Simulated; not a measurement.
Consider the following.

Nb:
```yaml
crystal:
  lattice:
    - [4.83287, 0.00000, 0.00000]
    - [-2.41644, 4.18539, 0.00000]
    - [0.00000, 0.00000, 2.64634]
  atoms:
    - { symbol: Nb, position: [0.00000, 0.00000, 0.00000] }
    - { symbol: Nb, position: [0.66667, 0.33333, 0.50000] }
    - { symbol: Nb, position: [0.33333, 0.66667, 0.50000] }
```

This is the PBEsol-relaxed structure. Cartesian axes are those of the cell as given.

All from PBEsol (plane waves, PAW), unless another level is named. Estimate the highest zone-centre frequency.

198 cm⁻¹.

What about the bulk modulus (Birch–Murnaghan fit)?

175 GPa.

And the elastic constants (relaxed ions, GPa)?

C11 = 265, C12 = 148, C13 = 95.7, C33 = 378, C44 = -2.4.

Space group P6/mmm. The start of the workflow was typed in or built on a structure type; neither database checked (COD, Materials Project) lists it. It is not the phase usual at ambient conditions (space group No. 229). Symmetry was held in the PBEsol relaxation. At this level the phase is dynamically unstable (imaginary phonons). The run is not spin-polarised. As this level gives no gap, shear constants depend on the k-mesh and smearing (Fermi–Dirac, 0.1 eV here). As this level gives no gap, phonon frequencies hold no LO–TO term and depend on the k-mesh and smearing (Fermi–Dirac, 0.1 eV here). On the denser mesh and wider smearing of the elastic run this cell carries a stress of 0.4 GPa.

Potentials: the earlier of the program's two PAW sets. The files were generated under PBE; for other functionals the program regenerates the frozen cores, and for LDA and PBEsol the local potential too.
